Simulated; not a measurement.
Question: YNi2 (cubic Laves (MgCu2 type), Fd-3m) is relaxed with DFT-PBE with PAW potentials. What lattice parameters of the conventional cell result?

Answer: a = 7.187 Å.

The workflow started from an entry of the Crystallography Open Database (COD). Whether it is the stable phase at ambient conditions was not checked. The cell was relaxed with PBE under the symmetry of its start; its stability against distortions is not shown here. The workflow began spin-polarised and lost its moments.

Potentials: the later of the program's two PAW sets.
